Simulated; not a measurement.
Values for one crystal, relaxed and computed with plane-wave PAW PBEsol; other levels are named.

- Volume per atom = 14.44 Å³
- Electronic character = metallic (no gap)
- Poisson's ratio = 0.36
- Elastic constants (relaxed ions, GPa) = C11 = 286, C12 = 158, C13 = 147, C33 = 329, C44 = 54.0
- Pressure derivative B′ = 5.0
- Young's modulus = 172 GPa
- Mechanical stability = stable (all eigenvalues of C positive)

### Question
Which compound is it?
(A) AlCr2C, P6_3/mmc (Al on 2d, Cr on 4f, C on 2a)
(B) Mo2N, R-3m (Mo on 6c, N on 3a)
(C) SnMo2C, P6_3/mmc (Sn on 2d, Mo on 4f, C on 2a)
(D) TiC, rock salt

### Answer
C, SnMo2C, P6_3/mmc (Sn on 2d, Mo on 4f, C on 2a)

The start of the workflow was typed in or built on a structure type; neither database checked (COD, Materials Project) lists it. Its standing as an ambient phase is unchecked. The cell was relaxed with PBEsol under the symmetry of its start; whether a distortion lowers the energy is not shown. The run is not spin-polarised. As this level gives no gap, shear constants depend on the k-mesh and smearing (Fermi–Dirac, 0.1 eV here). Scalar-relativistic: spin–orbit coupling is off unless named, which matters more the heavier the elements.

Potentials: the earlier of the program's two PAW sets. The files were generated under PBE; for other functionals the program regenerates the frozen cores, and for LDA and PBEsol the local potential too.
